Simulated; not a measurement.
**From formation energies to a reaction energy: ZrB3As4**

Method: DFT PBE, scalar-relativistic, plane waves, PAW. Settings: cutoff 420 eV, Γ-centred meshes spaced at most about 0.3 Å⁻¹, and about 0.25 Å⁻¹ or finer for metals (2π included), Gaussian smearing. No spin polarisation.

Energies over the elements count from the elements' standard structures at the same level, with no fitted energy shifts.

Temperature and zero-point effects are left out. The reference form of As is held partly by dispersion forces, which this level lacks.

A trial structure of ZrB3As4 (reached from: InSn3Se4 type (Pm); relaxed: space group Pm (No. 6), a = 4.326 Å, b = 3.341 Å, c = 8.939 Å, β = 101.5°) has a formation energy of 0.087 eV/atom. At its composition the lowest mixture among the elements and 10 reference phases computed alike (others may be missing) consists of these:

```csv
phase,source,ΔE_f (eV/atom)
As (solid),element,-0.001
B6As (R-3m),Materials Project,-0.174
ZrB2 (P6/mmm),COD,-1.020
```

The lowest database cell of As (-0.001) lies slightly below the reference, hence the non-zero entry.

Task: Write the balanced decomposition and find its energy per atom, per formula unit and per mole of formula units.

Result: Balancing Zr, B and As gives 6 ZrB3As4 → 23 As + B6As + 6 ZrB2. The left side holds 48 atoms, and the products take 23/48 (As), 7/48 (B6As) and 18/48 (ZrB2) of them. The mixture therefore lies at 23/48 × (-0.001) + 7/48 × (-0.174) + 18/48 × (-1.020) = -0.408 eV/atom. The reaction energy is -0.408 − (0.087) = -0.495 eV/atom. Times 8 atoms that is -3.960 eV per ZrB3As4, and times 96.485 it is -382 kJ per mole of ZrB3As4. Decomposition is downhill, so the trial structure is unstable against this mixture.
